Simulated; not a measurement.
A run. Input:

Input:
```yaml
crystal:
  lattice:
    - [2.4382414492, 1.407719357, 4.1666099403]
    - [-2.4382414492, 1.407719357, 4.1666099403]
    - [0.0, -2.8154387141, 4.1666099403]
  atoms:
    - { symbol: B, position: [0.0106172325, 0.6538251222, 0.0106172325] }
    - { symbol: B, position: [0.9893827675, 0.3461748778, 0.9893827675] }
    - { symbol: B, position: [0.0106172325, 0.0106172325, 0.6538251222] }
    - { symbol: B, position: [0.9893827675, 0.9893827675, 0.3461748778] }
    - { symbol: B, position: [0.6538251222, 0.0106172325, 0.0106172325] }
    - { symbol: B, position: [0.3461748778, 0.9893827675, 0.9893827675] }
    - { symbol: B, position: [0.2215860062, 0.6298083822, 0.2215860062] }
    - { symbol: B, position: [0.7784139938, 0.3701916178, 0.7784139938] }
    - { symbol: B, position: [0.2215860062, 0.2215860062, 0.6298083822] }
    - { symbol: B, position: [0.7784139938, 0.7784139938, 0.3701916178] }
    - { symbol: B, position: [0.6298083822, 0.2215860062, 0.2215860062] }
    - { symbol: B, position: [0.3701916178, 0.7784139938, 0.7784139938] }
kpoints:
  mp_grid: { grid: [7, 7, 7] }
basis: { xc_grid: 2 }
hamiltonian:
  xc: pbesol
  pseudopotentials: { kind: paw }
scf:
  occupations: { method: gaussian, width: 0.01 }
relax:
  f_tol: 0.01
  max_steps: 60
  cell: { stress_tol: 0.03 }
output: { eigenvalues: true }
```

Output (shortened):

```
Pseudopotential: B, paw, valence charge 3
Functional definition: PBEsol
Crystal: 12 atoms, lattice volume = 85.808 Å³
Basis set: ecut = 420 eV, 1693 PW (Γ), exchange–correlation on 72×72×72 points (8 copies of the dense FFT grid, shifted against one another)
Bands: 30, of which v1, the nominal top of the filled ones, is band 18 counted from 1 (17 counted from 0)
Symmetry: 12 space group operations
Space group: R-3m (ITA 166), of the structure as read, at distance tolerance 4.4e-5 Å
k-points: 44 of 343
SCF iter   1: F=—  HF=-1832.029449 eV  |F-HF|=—  |Δ(HF+E_count)|=         —  Δρ=6.65e-3  dr2=3.27e-2  ethr=1.77e-3  ⟨swp⟩=6.6  Hψ=6595  notcnv=0  defer=71
preconditioner: auto → none
SCF iter   2: F=—  HF=-1832.019175 eV  |F-HF|=—  |Δ(HF+E_count)|=   1.03e-2  Δρ=2.81e-3  dr2=4.05e-3  ethr=9.08e-5  ⟨swp⟩=2.9  Hψ=2637  notcnv=0  defer=277
SCF iter   3: F=—  HF=-1832.018354 eV  |F-HF|=—  |Δ(HF+E_count)|=   8.21e-4  Δρ=5.33e-4  dr2=3.45e-4  ethr=1.13e-5  ⟨swp⟩=2.2  Hψ=1942  notcnv=0  defer=277
SCF iter   4: F=—  HF=-1832.018288 eV  |F-HF|=—  |Δ(HF+E_count)|=   6.59e-5  Δρ=2.64e-4  dr2=5.97e-5  ethr=9.59e-7  ⟨swp⟩=2.0  Hψ=1850  notcnv=0  defer=277
SCF iter   5: F=—  HF=-1832.018277 eV  |F-HF|=—  |Δ(HF+E_count)|=   1.06e-5  Δρ=8.40e-5  dr2=5.04e-6  ethr=1.66e-7  ⟨swp⟩=2.7  Hψ=1704  notcnv=0  defer=277
SCF iter   6: F=—  HF=-1832.018277 eV  |F-HF|=—  |Δ(HF+E_count)|=   4.84e-7  Δρ=1.63e-5  dr2=1.74e-7  ethr=1.40e-8  ⟨swp⟩=2.7  Hψ=1799  notcnv=0  defer=277
SCF iter   7: F=-1832.018277 eV  HF=-1832.018277 eV  |F-HF|=2.97e-9  |Δ(HF+E_count)|=   6.75e-9  Δρ=2.52e-6  dr2=6.35e-9  ethr=2.78e-10  ⟨swp⟩=10.6  Hψ=6550  notcnv=0
SCF 1 converged in 7 iterations: F = -1832.018277 eV  dr2 = 6.35e-9
relax step   1: F+E_penalty+E_count = -1832.01827681 eV  Δ(F+E_penalty+E_count) = +0.000e0 eV  max|allowed force component| = 1.806e-3 eV/Å  Δτ_max = 0.0000 Å  P = -0.032 GPa  Ω = 85.808 Å³  (7 SCF iters, dr2 threshold 1.00e-7 eV, accepted)
Crystal: 12 atoms, lattice volume = 85.801 Å³
iter 1 solved again at ethr=7.44e-10 eV; its pass at ethr=3.10e-3 eV (dr2=2.68e-7 eV) is discarded
SCF iter   1: F=—  HF=-1832.018296 eV  |F-HF|=—  |Δ(HF+E_count)|=         —  Δρ=1.45e-5  dr2=2.73e-7  ethr=7.44e-10  ⟨swp⟩=2.4  Hψ=4887  notcnv=0
preconditioner: auto → none
SCF iter   2: F=—  HF=-1832.018294 eV  |F-HF|=—  |Δ(HF+E_count)|=   2.12e-6  Δρ=5.73e-6  dr2=3.78e-8  ethr=7.44e-10  ⟨swp⟩=2.1  Hψ=1828  notcnv=0
SCF iter   3: F=—  HF=-1832.018294 eV  |F-HF|=—  |Δ(HF+E_count)|=   8.93e-9  Δρ=2.41e-6  dr2=7.09e-9  ethr=1.05e-10  ⟨swp⟩=2.2  Hψ=1878  notcnv=0
SCF iter   4: F=-1832.018294 eV  HF=-1832.018294 eV  |F-HF|=5.14e-11  |Δ(HF+E_count)|=   1.61e-9  Δρ=4.85e-7  dr2=1.85e-10  ethr=7.30e-12  ⟨swp⟩=4.1  Hψ=3898  notcnv=0
SCF 2 converged in 4 iterations: F = -1832.018294 eV  dr2 = 1.85e-10
relax step   2: F+E_penalty+E_count = -1832.01829395 eV  Δ(F+E_penalty+E_count) = -1.714e-5 eV  max|allowed force component| = 1.212e-3 eV/Å  Δτ_max = 0.0000 Å  P = -0.014 GPa  Ω = 85.801 Å³  energy of the carried Pulay correction = +1.582e-5 eV  (4 SCF …
Crystal: 12 atoms, lattice volume = 85.801 Å³
iter 1 solved again at ethr=5.19e-7 eV; its pass at ethr=3.10e-3 eV (dr2=1.87e-4 eV) is discarded
SCF iter   1: F=—  HF=-1832.018275 eV  |F-HF|=—  |Δ(HF+E_count)|=         —  Δρ=8.32e-7  dr2=1.70e-10  ethr=5.19e-7  ⟨swp⟩=4.2  Hψ=10789  notcnv=0
preconditioner: auto → none
SCF iter   2: F=—  HF=-1832.018274 eV  |F-HF|=—  |Δ(HF+E_count)|=   1.58e-6  Δρ=5.82e-7  dr2=1.89e-10  ethr=1.00e-12  ⟨swp⟩=4.1  Hψ=3371  notcnv=0
SCF iter   3: F=—  HF=-1832.018274 eV  |F-HF|=—  |Δ(HF+E_count)|=  1.68e-11  Δρ=3.90e-7  dr2=5.80e-11  ethr=1.00e-12  ⟨swp⟩=1.0  Hψ=1320  notcnv=0
SCF iter   4: F=-1832.018274 eV  HF=-1832.018274 eV  |F-HF|=5.68e-12  |Δ(HF+E_count)|=  3.82e-11  Δρ=6.82e-8  dr2=8.20e-12  ethr=1.00e-12  ⟨swp⟩=4.3  Hψ=3721  notcnv=0
SCF 3 converged in 4 iterations: F = -1832.018274 eV  dr2 = 8.20e-12
relax step   3: F+E_penalty+E_count = -1832.01827360 eV  Δ(F+E_penalty+E_count) = +2.034e-5 eV  max|allowed force component| = 1.216e-3 eV/Å  Δτ_max = 0.0000 Å  P = -0.014 GPa  Ω = 85.801 Å³  stress off target by 1.69e-2 GPa  SCF on the basis re-selected at …
basis re-selected at this cell: Δ(F+E_penalty+E_count) = +2.034e-5 eV, ΔP =  0.000 GPa vs the last step
the relaxation is at rest under the 12 symmetry operations that the run kept from its start: a minimum is not shown …
SCF converged after 4 iterations
Stability not checked: this state was not tested for a lower state beside it, because too few of the mixer's solves of this state at the end of the SCF gave a …
Free energy (F): -1832.018274 eV
Harris-Foulkes:  -1832.018274 eV  (|F-HF|=5.68e-12)
Internal energy: -1832.018274 eV  (E = F + TS)
E sigma→0 (E₀):  -1832.018274 eV
Fermi energy:    9.913274 eV
--- Per-component energies (eV) ---
  E_band       = 95.889166
  E_kinetic    = 600.511584
  E_local      = -364.072695  (includes V_loc(G=0)·N_el)
  E_nonlocal   = 136.164719
  E_hartree    = 109.364008
  E_xc         = -388.198294
  E_vxc        = -462.802786  (∫ρ·V_xc dr)
  E_paw        = -905.911973  (= ΣΔE_a)
  E_vpaw       = -32.639597  (= ΣTr[D̂ρ^β])
  E_aug_tail   = -0.000034  (compensation charges beyond the density's cutoff)
  E_ewald      = -1020.052120
  E_core_change = 0.176531  (= ΣΔE_core)
  E_smearing   =  0.000000  (= −TS)
  E_closure    =  0.000000  (closes the sum)
  Σ components = -1832.018274   (vs F -1832.018274, Δ=0.00e0)
  [band-id]    e_kinetic+e_local+e_nonlocal+2·e_hartree+e_vxc+e_vpaw+e_augmentation_tail = 95.889207   (vs E_band 95.889166, Δ=4.13e-5)
--- Forces (eV/Å), atoms counted from 1 ---
  atom   1  B     -0.00105314     0.00060803    -0.00007196
  atom   2  B      0.00105314    -0.00060803     0.00007196
  atom   3  B      0.00000000    -0.00121606    -0.00007196
  atom   4  B      0.00000000     0.00121606     0.00007196
  atom   5  B      0.00105314     0.00060803    -0.00007196
  atom   6  B     -0.00105314    -0.00060803     0.00007196
  atom   7  B      0.00048539    -0.00028024     0.00008934
  atom   8  B     -0.00048539     0.00028024    -0.00008934
  atom   9  B      0.00000000     0.00056048     0.00008934
  atom  10  B      0.00000000    -0.00056048    -0.00008934
  atom  11  B     -0.00048539    -0.00028024     0.00008934
  atom  12  B      0.00048539     0.00028024    -0.00008934
  max |Σ_I F_I| component: 2.20e-17 eV/Å
--- Stress (GPa, compression-positive) ---
       -0.016887       0.000000       0.000000
        0.000000      -0.016887       0.000000
        0.000000       0.000000      -0.009404
  P = ⅓ Tr σ = -0.0144 GPa (-0.144 kbar)
--- Band table (eV; the first three rows and the last of 44) ---
  k-point 0: bands = ["-7.0797", "-1.2631", "-1.0060", "-1.0060", "-0.0432", "0.6472", "0.6472", "0.9384", "2.5656", "2.8282", "2.8282", "3.5713", "4.6815", "4.6815", "7.7757", "8.3942", "8.3942", "8.8899", "10.5936", "13.7921", "13.7921", "13.9428", …
  k-point 1: bands = ["-6.9634", "-1.9790", "-1.3267", "-1.2057", "0.1881", "0.7976", "1.0766", "1.3302", "2.3660", "2.4661", "3.2943", "4.0494", "4.7704", "5.2653", "7.6083", "8.0616", "8.0924", "8.5577", "10.7745", "12.8451", "13.2597", "14.5351", …
  k-point 2: bands = ["-6.6400", "-3.1960", "-1.5018", "-1.4467", "-0.1892", "0.9265", "1.8277", "2.1911", "2.2488", "2.6290", "3.7336", "4.7947", "5.6329", "6.2596", "6.7337", "6.7649", "7.4549", "8.5988", "11.2356", "12.5873", "13.1358", "13.9078", …
  k-point 43: bands = ["-6.4249", "-3.4305", "-2.1954", "-1.4145", "-0.2255", "0.7312", "0.8603", "2.9614", "3.2528", "3.2544", "3.9338", "5.3838", "6.1757", "6.2157", "6.4045", "7.0019", "7.3674", "8.5182", "11.7334", "12.0681", "12.4285", "13.5798", …
--- Relaxed structure (2 steps of the walk, 2 accepted, 1 SCFs on fresh bases) ---
  F+E_penalty+E_count = -1832.01827360 eV   max|allowed force component| = 1.216e-3 eV/Å   (the final SCF, on the basis selected at the relaxed cell)
  cell:  # Å, volume = 85.8007 Å³
    - [2.4381805313081544, 1.4076841860670017, 4.166472821189288]
    - [-2.4381805313081544, 1.4076841860670017, 4.166472821189288]
    - [0.0, -2.8153683721840017, 4.166472821172395]
  atoms:
    - { symbol: B, position: [0.01061559748434196, 0.6538267782174497, 0.010615597484341988] }
    - { symbol: B, position: [0.9893844025156578, 0.34617322178255006, 0.989384402515658] }
    - { symbol: B, position: [0.010615597484342043, 0.010615597484342043, 0.6538267782174498] }
    - { symbol: B, position: [0.9893844025156578, 0.9893844025156578, 0.3461732217825502] }
    - { symbol: B, position: [0.6538267782174497, 0.01061559748434196, 0.010615597484341988] }
    - { symbol: B, position: [0.34617322178255006, 0.9893844025156578, 0.989384402515658] }
    - { symbol: B, position: [0.22159143721725788, 0.6297995949384094, 0.2215914372172579] }
    - { symbol: B, position: [0.778408562782742, 0.3702004050615905, 0.7784085627827422] }
    - { symbol: B, position: [0.22159143721725788, 0.22159143721725788, 0.6297995949384094] }
    - { symbol: B, position: [0.778408562782742, 0.778408562782742, 0.37020040506159074] }
    - { symbol: B, position: [0.6297995949384094, 0.22159143721725788, 0.2215914372172579] }
    - { symbol: B, position: [0.3702004050615905, 0.778408562782742, 0.7784085627827422] }
```

Cost: very roughly 17 core-seconds on shared cores.

The cell was relaxed with PBEsol under the symmetry of its start.

Potentials: the later of the program's two PAW sets.

The program is a plane-wave DFT code.
